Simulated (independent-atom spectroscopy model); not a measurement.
Simulated: specular X-ray reflectivity by Parratt recursion with Névot-Croce roughness and Henke factors; no beam divergence or background; θ is the grazing angle of incidence, not 2θ. Photon energy 17479.3 eV (λ = 0.7093 Å).

Q: A film of In₂O₃ lies on Si (density 2.33 g/cm³, roughness 0.55 nm). What thickness, density and surface roughness give this curve?

(θ (°), log₁₀ R): (0.080, -0.01), (0.110, -0.03), (0.140, -0.10), (0.170, -0.38), (0.200, -1.44), (0.230, -1.83), (0.260, -1.57), (0.290, -1.91), (0.320, -2.82), (0.350, -2.82), (0.380, -2.46), (0.410, -2.59), (0.440, -3.14), (0.470, -3.83), (0.500, -3.27), (0.530, -3.15), (0.560, -3.39), (0.590, -4.05), (0.620, -4.20), (0.650, -3.78), (0.680, -3.77), (0.710, -4.09), (0.740, -4.74), (0.770, -4.57), (0.800, -4.29), (0.830, -4.35), (0.860, -4.73), (0.890, -5.25), (0.920, -4.98), (0.950, -4.80), (0.980, -4.92), (1.010, -5.33), (1.040, -5.68), (1.070, -5.42), (1.100, -5.32), (1.130, -5.49), (1.160, -5.89), (1.190, -6.09), (1.220, -5.89), (1.250, -5.85), (1.280, -6.05), (1.310, -6.42), (1.340, -6.52), (1.370, -6.38), (1.400, -6.40), (1.430, -6.62), (1.460, -6.94), (1.490, -6.99), (1.520, -6.91), (1.550, -6.97), (1.580, -7.20), (1.610, -7.45), (1.640, -7.49), (1.670, -7.46), (1.700, -7.56), (1.730, -7.78), (1.760, -7.99), (1.790, -8.02), (1.820, -8.04), (1.850, -8.16)

A: The curve was made with thickness 13.9 nm, density 6.34 g/cm³ and roughness 0.44 nm. In a fit the fringe spacing fixes the thickness, the fringe contrast, and the critical angle where the film's is the higher one, the density, and the decay at high angle the roughness. Three successive clear minima on this grid, from 1.34° to 1.64°, give λ/(2Δsin θ) ≈ 14 nm without a refraction correction.
